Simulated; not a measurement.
Question: HfGe₂ in space group Cmcm (No. 63; Hf on 4c, Ge on 4c, Ge on 4c) is relaxed with plane-wave PAW LDA. What lattice parameters of the conventional cell result?

Answer: a = 3.742 Å, b = 14.645 Å, c = 3.710 Å.

Question: Give the free coordinates with the occupied sites.

Answer: In one choice of origin and axes:

| atom | site | symmetry | x | y | z |
|---|---|---|---|---|---|
| Hf | 4c | m2m | 0.0000 | 0.1049 | 0.7500 |
| Ge | 4c | m2m | 0.0000 | 0.5607 | 0.2500 |
| Ge | 4c | m2m | 0.0000 | 0.2503 | 0.2500 |

Question: Is it a metal or does it have a gap at this level?

Answer: No gap at this level.

The first step of the workflow began from a Materials Project structure, measured or hypothetical; the Crystallography Open Database files this formula in space group No. 63, but the cells were not matched. Its standing as an ambient phase is unchecked. The cell was relaxed with LDA under the symmetry of its start; its stability against distortions is not shown here. The run is not spin-polarised. Spin–orbit coupling is left out wherever it is not named.

Potentials: the later of the program's two PAW sets.
